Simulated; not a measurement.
MnCO₃:
```
MnCO3
1.0
    2.38317     1.37592     5.18383
   -2.38317     1.37592     5.18383
    0.00000    -2.75185     5.18383
Mn C O
2 2 6
Direct
  0.50000   0.50000   0.50000
  0.00000   0.00000   0.00000
  0.25000   0.25000   0.25000
  0.75000   0.75000   0.75000
  0.25000   0.51991   0.98009
  0.51991   0.98009   0.25000
  0.98009   0.25000   0.51991
  0.75000   0.48009   0.01991
  0.48009   0.01991   0.75000
  0.01991   0.75000   0.48009
```
Starting moments (μB, in the order of the atoms Mn Mn C C O O O O O O): -4.7 4.7 0.0 0.0 0.0 0.0 0.0 0.0 0.0 0.0.

Relaxed with r²SCAN. Special points in fractions of this cell's reciprocal vectors: Γ (0.000, 0.000, 0.000); T (0.500, 0.500, 0.500); H2 (0.786, 0.214, 0.500); H0 (0.500, -0.214, 0.214); L (0.500, 0.000, 0.000); S0 (0.357, -0.357, 0.000); S2 (0.643, 0.000, 0.357); F (0.500, 0.000, 0.500).

Problem. List the band energies nearest the valence-band maximum at these points for the unnamed program at the r²SCAN level (PAW).

Solution. In eV from the valence-band maximum; about four levels below and three above (degenerate sets whole), none deeper than 8.9 eV; points with the same levels are listed once.

| k | below | above |
|---|---|---|
| Γ ↑ | -1.56 -1.56 -1.46 -0.07 -0.07 | 3.90 4.11 4.11 |
| T ↑ | -1.50 -1.50 -1.40 -0.04 -0.04 | 3.45 4.04 4.09 4.09 |
| H2 ↑ | -1.51 -1.30 -0.16 -0.05 | 3.85 3.93 4.16 |
| L ↑ | -1.54 -1.26 -0.01 0.00 | 3.68 4.10 4.20 |
| S0 ↑ | -1.51 -1.30 -0.12 -0.08 | 3.85 3.93 4.18 |
| F ↑ | -1.48 -1.34 -0.17 -0.08 | 3.67 4.09 4.16 |

Space group R-3c. The workflow started from an entry of the Crystallography Open Database (COD). Its standing as an ambient phase is unchecked. Symmetry was held in the r²SCAN relaxation, as lowered by the spin order; whether a distortion lowers the energy is not shown. The final state is antiferromagnetic, chosen from 5 collinear starts compared on coarse meshes (ties went to the first, and starts can fall back to one state), not a proven ground state. Other orbital occupations within this spin state were not tried. No Hubbard U is applied. Point labels and valley counts follow the cell and symmetry of the run, lower than the named group.

Potentials: the later of the program's two PAW sets.
